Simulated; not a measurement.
Here is the system:

ZnS:
```cif
data_S2Zn2
_chemical_formula_sum 'Zn2 S2'
_space_group_name_H-M_alt 'P63/mmc'
_space_group_IT_number 194
_space_group_name_Hall '-P 6c 2c'
_cell_length_a 3.56492
_cell_length_b 3.56492
_cell_length_c 5.81647
_cell_angle_alpha 90.000
_cell_angle_beta 90.000
_cell_angle_gamma 120.000
loop_
_atom_site_label
_atom_site_type_symbol
_atom_site_symmetry_multiplicity
_atom_site_Wyckoff_symbol
_atom_site_fract_x
_atom_site_fract_y
_atom_site_fract_z
_atom_site_occupancy
Zn1 Zn 2 a 0.00000 0.00000 0.00000 1
S1 S 2 c 0.33333 0.66667 0.25000 1
```

This is the PBEsol-relaxed structure.

Q: All from PBEsol in a plane-wave PAW code, unless another level is named. Give the bulk modulus (Birch–Murnaghan fit).

A: 98.5 GPa.

Q: And the highest zone-centre frequency (without LO–TO term)?

A: 292 cm⁻¹.

Space group P6_3/mmc (NiAs type). The start of the workflow was typed in or built on a structure type; neither database checked (COD, Materials Project) lists it. It is not the phase usual at ambient conditions (space group No. 186, 216). Symmetry was held in the PBEsol relaxation; phonons on a q-mesh show weakly imaginary modes.

Potentials: the earlier of the program's two PAW sets. The files were generated under PBE; for other functionals the program regenerates the frozen cores, and for LDA and PBEsol the local potential too.
